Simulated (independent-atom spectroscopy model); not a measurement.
Model calculation of the angle-resolved photoelectron peak ratio of a uniform film on a substrate, with effective attenuation lengths from TPP-2M inelastic mean free paths (nominal band gaps) corrected for elastic scattering by the single-scattering albedo, Dirac-Hartree-Slater cross sections, magic-angle geometry in the dipole approximation. Angles are from the surface normal. Film Pd (11.1 g/cm³) on InP (4.81 g/cm³), photon energy 1486.7 eV, peaks Pd 3d5/2 (film) and In 3d5/2 (substrate).

Attenuation lengths: 1.25 nm for the film peak in the film, 1.15 nm for the substrate peak in the film and 1.98 nm in the substrate.

Task: The model is R = R∞·[1 − exp(−d/(L_f cos θ))]/exp(−d/(L_s cos θ)), with L_f and L_s the lengths of the film and substrate peaks in the film, and R∞ = 1.429 the ratio of the two bulk signals. How thick is the film?

| emission angle (°) | film/substrate ratio |
| --- | --- |
| 0 | 1.45 |
| 10 | 1.48 |
| 20 | 1.59 |
| 30 | 1.79 |
| 40 | 2.17 |
| 45 | 2.46 |
| 50 | 2.89 |
| 55 | 3.52 |

Result: d = 0.84 nm. At normal emission 1 − exp(−d/L_f) = 0.489 and exp(−d/L_s) = 0.482, which gives R ≈ 1.45.
